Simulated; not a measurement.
Q: Monolayer AuIr (Pmmm in the vacuum cell, 2 atoms; Au with 6 neighbours, Ir with 6 neighbours) is relaxed with r²SCAN+D4 (plane waves, PAW). What in-plane lattice and thickness result?

A: a = 2.527 Å, b = 4.685 Å; 0.00 Å between the outermost nuclei.

Electronic character: metallic. Work function: 6.12 eV.

The layer was typed in or built on a layer type; whether it exists free-standing was not checked. It is flat by the symmetry kept. The r²SCAN+D4 relaxation kept the symmetry of its start; its stability against distortions is not shown here. No spin polarisation was allowed. The pairwise dispersion correction was not fitted to metals. Spin–orbit coupling is left out wherever it is not named.

Potentials: the later of the program's two PAW sets.
